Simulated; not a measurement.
ZrRh3: how the k-point mesh moves the results

Theory: DFT PBE, scalar-relativistic, plane waves, PAW.

```
Zr Rh
1.0
     3.95753    0.00085    0.01664
     0.00085    3.91933   -0.00737
     0.01664   -0.00737    3.88572
Zr Rh
1 3
Direct
  0.98937 0.98605 0.99108
  0.99928 0.49378 0.49224
  0.49495 0.00046 0.48517
  0.50740 0.49215 0.98324
```

* plane-wave cutoff: 420 eV
* occupation rule: Gaussian smearing, 0.1 eV
* spin treatment: unpolarised

The atoms are held and the k-point mesh is swept. Energies are extrapolated to zero smearing and count from the reference run, 8×8×8. The cell was strained and its atoms displaced at random, so that forces don't vanish. The meshes are Γ-centred. Pressure is positive in compression.

Question: One run gave ΔE = -146 meV/atom and P = 5.14 GPa. Which k-point mesh did it use, of 1×1×1, 2×2×2, 4×4×4, 6×6×6?

Answer: 2×2×2. All runs:

```csv
mesh,ΔE (meV/atom),P (GPa),largest change of a force component (eV/Å),irreducible points
1×1×1,398,17.13,1.128,1
2×2×2,-146,5.14,0.242,8
4×4×4,-7.82,6.48,0.025,36
6×6×6,-1.58,6.23,0.011,112
8×8×8,0.00,6.43,0.000,260
```

Cost: 5 timed runs behind this (PBE single point; inputs of 4 atoms) took 0.36 to 10 s of wall time each (median 1.5 s), on 2 threads (processor not recorded). The program was a development build.
